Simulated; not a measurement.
Input:

Input:
```yaml
crystal:
  lattice:
    - [4.4283251182, 0.0, 0.0]
    - [0.0, 4.4283251182, 0.0]
    - [0.0, 0.0, 2.8843718253]
  atoms:
    - { symbol: Ge, position: [0.5, 0.5, 0.5] }
    - { symbol: Ge, position: [0.0, 0.0, 0.0] }
    - { symbol: O, position: [0.6936990468, 0.6936990468, 0.0] }
    - { symbol: O, position: [0.3063009532, 0.3063009532, 0.0] }
    - { symbol: O, position: [0.8063009532, 0.1936990468, 0.5] }
    - { symbol: O, position: [0.1936990468, 0.8063009532, 0.5] }
kpoints:
  mp_grid: { grid: [6, 6, 10] }
hamiltonian:
  xc: pbesol
  pseudopotentials: { paw: { folder: ./paw }, kind: paw }
scf:
  occupations: { method: fixed }
dielectric: {}
```

Output (shortened):

```
Pseudopotential: Ge, paw, valence charge 14
Pseudopotential: O, paw, valence charge 6
Functional definition: PBEsol
Crystal: 6 atoms, lattice volume = 56.563 Å³
Basis set: ecut = 420 eV, 1121 PW (Γ), exchange–correlation on 60×60×40 points (8 copies of the dense FFT grid, shifted against one another)
Bands: 32, of which v1, the nominal top of the filled ones, is band 26 counted from 1 (25 counted from 0)
Symmetry: 16 space group operations
k-points: 128 of 360 (irreducible under 2 space group operations, time reversal used)
SCF iter   1: F=—  HF=-10751.610621 eV  |F-HF|=—  |Δ(HF+E_count)|=         —  Δρ=1.10e-1  dr2=3.32e0  ethr=3.10e-3  ⟨swp⟩=5.0  Hψ=15127  notcnv=0  defer=495
preconditioner: auto → Resta (q_TF=auto, 2.690 Å⁻¹)
SCF iter   2: F=—  HF=-10750.793939 eV  |F-HF|=—  |Δ(HF+E_count)|=   8.17e-1  Δρ=5.19e-2  dr2=5.76e-1  ethr=3.10e-3  ⟨swp⟩=3.0  Hψ=8644  notcnv=0  defer=512
SCF iter   3: F=—  HF=-10750.629827 eV  |F-HF|=—  |Δ(HF+E_count)|=   1.64e-1  Δρ=1.36e-2  dr2=6.48e-2  ethr=1.11e-3  ⟨swp⟩=2.1  Hψ=4145  notcnv=0  defer=512
SCF iter   4: F=—  HF=-10750.616144 eV  |F-HF|=—  |Δ(HF+E_count)|=   1.37e-2  Δρ=2.37e-3  dr2=2.34e-3  ethr=1.25e-4  ⟨swp⟩=2.0  Hψ=5663  notcnv=0  defer=512
SCF iter   5: F=—  HF=-10750.617806 eV  |F-HF|=—  |Δ(HF+E_count)|=   1.66e-3  Δρ=1.10e-3  dr2=4.56e-4  ethr=4.51e-6  ⟨swp⟩=3.0  Hψ=7661  notcnv=0  defer=512
SCF iter   6: F=—  HF=-10750.617735 eV  |F-HF|=—  |Δ(HF+E_count)|=   7.10e-5  Δρ=1.60e-4  dr2=1.05e-5  ethr=8.77e-7  ⟨swp⟩=2.0  Hψ=7313  notcnv=0  defer=512
SCF iter   7: F=—  HF=-10750.617751 eV  |F-HF|=—  |Δ(HF+E_count)|=   1.57e-5  Δρ=2.62e-5  dr2=3.49e-7  ethr=2.02e-8  ⟨swp⟩=2.0  Hψ=7188  notcnv=0  defer=225
SCF iter   8: F=—  HF=-10750.617750 eV  |F-HF|=—  |Δ(HF+E_count)|=   1.19e-6  Δρ=5.33e-6  dr2=1.92e-8  ethr=6.70e-10  ⟨swp⟩=2.1  Hψ=5433  notcnv=0  defer=225
SCF iter  10: F=-10750.617750 eV  HF=-10750.617750 eV  |F-HF|=7.28e-12  |Δ(HF+E_count)|=  2.95e-10  Δρ=1.57e-7  dr2=1.12e-11  ethr=1.00e-12  ⟨swp⟩=8.6  Hψ=13442  notcnv=0
SCF 1 converged in 10 iterations: F = -10750.617750 eV  dr2 = 1.12e-11
DFPT response loops at Γ: preconditioner auto → Resta (q_TF=auto, 2.690 Å⁻¹)  ε∞=6.2 (no band partly filled) …
── the response to a field inside a basis, on 6×6×10 k-points: an SCF that follows is theirs, and a resumed run solves both again ──
Crystal: 6 atoms, lattice volume = 56.563 Å³
Bands: 27, of which v1, the nominal top of the filled ones, is band 26 counted from 1 (25 counted from 0)
k-points: 30 of 360
SCF iter   1: F=—  HF=-10750.578037 eV  |F-HF|=—  |Δ(HF+E_count)|=         —  Δρ=4.27e-4  dr2=2.30e-5  ethr=1.00e-1
preconditioner: auto → Resta (q_TF=auto, 2.690 Å⁻¹)
SCF iter   2: F=—  HF=-10750.578042 eV  |F-HF|=—  |Δ(HF+E_count)|=   4.91e-6  Δρ=2.06e-4  dr2=8.10e-6  ethr=4.43e-8
SCF iter   3: F=—  HF=-10750.578044 eV  |F-HF|=—  |Δ(HF+E_count)|=   2.21e-6  Δρ=6.46e-5  dr2=6.61e-7  ethr=1.56e-8
SCF iter   4: F=-10750.578044 eV  HF=-10750.578044 eV  |F-HF|=1.20e-8  |Δ(HF+E_count)|=   2.14e-7  Δρ=8.39e-6  dr2=1.52e-8  ethr=1.27e-9
SCF 1 converged in 4 iterations: F = -10750.578044 eV  dr2 = 1.52e-8
DFPT response loops at Γ: preconditioner auto → Resta (q_TF=auto, 2.690 Å⁻¹)  ε∞=5.2 (no band partly filled) …
SCF converged after 10 iterations
Free energy (F): -10750.617750 eV
Harris-Foulkes:  -10750.617750 eV  (|F-HF|=7.28e-12)
Internal energy: -10750.617750 eV  (E = F + TS)
E sigma→0 (E₀):  -10750.617750 eV
Fermi energy:    9.990357 eV
--- Per-component energies (eV) ---
  E_band       = -208.243735
  E_kinetic    = 865.261996
  E_local      = -5063.578818  (includes V_loc(G=0)·N_el)
  E_nonlocal   = 669.346512
  E_hartree    = 2303.228430
  E_xc         = -421.920531
  E_vxc        = -490.473875  (∫ρ·V_xc dr)
  E_paw        = -4595.852669  (= ΣΔE_a)
  E_vpaw       = -795.259612  (= ΣTr[D̂ρ^β])
  E_aug_tail   = 0.003164  (compensation charges beyond the density's cutoff)
  E_ewald      = -4509.082860
  E_core_change = 1.977027  (= ΣΔE_core)
  E_smearing   =  0.000000  (= −TS)
  E_closure    = 0.000000  (closes the sum)
  Σ components = -10750.617750   (vs F -10750.617750, Δ=0.00e0)
  [band-id]    e_kinetic+e_local+e_nonlocal+2·e_hartree+e_vxc+e_vpaw+e_augmentation_tail = -208.243773   (vs E_band -208.243735, Δ=-3.84e-5)
--- Band table (eV; the first three rows and the last of 128) ---
  k-point 0: bands = ["-14.5515", "-14.3160", "-14.1778", "-14.1778", "-14.1742", "-14.1056", "-14.1053", "-14.0661", "-14.0596", "-14.0596", "-10.9796", "-7.9810", "-7.9810", "-7.1632", "-0.2775", "4.5181", "4.5181", "5.0739", "5.4182", "6.6313", "7.5316", …
  k-point 1: bands = ["-14.5271", "-14.2929", "-14.2074", "-14.2074", "-14.1652", "-14.1063", "-14.1033", "-14.0660", "-14.0659", "-14.0659", "-10.8763", "-7.8811", "-7.8811", "-7.1820", "-0.2945", "4.6315", "4.6315", "4.8502", "5.5237", "6.2860", "6.9663", …
  k-point 2: bands = ["-14.4631", "-14.2837", "-14.2837", "-14.2397", "-14.1397", "-14.1051", "-14.0977", "-14.0812", "-14.0812", "-14.0662", "-10.5668", "-7.6133", "-7.6133", "-7.2720", "-0.3344", "4.4400", "4.8841", "4.9480", "4.9480", "5.8331", "6.4392", …
  k-point 127: bands = ["-14.4752", "-14.4752", "-14.2518", "-14.2518", "-14.1192", "-14.1192", "-14.0723", "-14.0723", "-14.0434", "-14.0434", "-8.3974", "-8.3974", "-7.0072", "-7.0072", "-0.2353", "-0.2353", "3.2318", "3.2318", "6.3999", "6.3999", "6.4101", …
--- Dielectric response (ions clamped): 3 representative field directions + reference, inside a basis on a mesh of 360 k-points (Σ response iterations 18) ---
  ε∞ (high-frequency dielectric tensor):
        4.367313     0.000000     0.000000
        0.000000     4.367313     0.000000
        0.000000     0.000000     4.674038
  Born effective charges Z* (e; rows j = field, columns β = displacement):
    site 0:
         4.12577   -0.61551    0.00000
        -0.61551    4.12577    0.00000
         0.00000    0.00000    4.44190
    site 1:
         4.12577    0.61551    0.00000
         0.61551    4.12577    0.00000
         0.00000    0.00000    4.44190
    site 2:
        -2.06288   -0.74673    0.00000
        -0.74673   -2.06288    0.00000
         0.00000    0.00000   -2.22095
    site 3:
        -2.06288   -0.74673    0.00000
        -0.74673   -2.06288    0.00000
         0.00000    0.00000   -2.22095
    site 4:
        -2.06288    0.74673    0.00000
         0.74673   -2.06288    0.00000
         0.00000    0.00000   -2.22095
    site 5:
        -2.06288    0.74673    0.00000
         0.74673   -2.06288    0.00000
         0.00000    0.00000   -2.22095
  Z* charge neutrality: 5.765e-3 e pre-enforcement
  solved inside a basis spanned on kpoints, on 6×6×10 k-points, its susceptibility summed on 10×10×14: ε∞ is read to err by 1.4e-2, Z* by 2.7e-2 e (field_mesh …
```

Cost: very roughly 80 core-seconds on shared cores.

Space group P4_2/mnm (rutile). Symmetry was held in the PBEsol relaxation; phonons on a q-mesh show no instability. Scalar-relativistic: spin–orbit coupling is off unless named, which matters more the heavier the elements.

Potentials: the earlier of the program's two PAW sets. The files were generated under PBE; for other functionals the program regenerates the frozen cores, and for LDA and PBEsol the local potential too.

The program is a plane-wave DFT code.
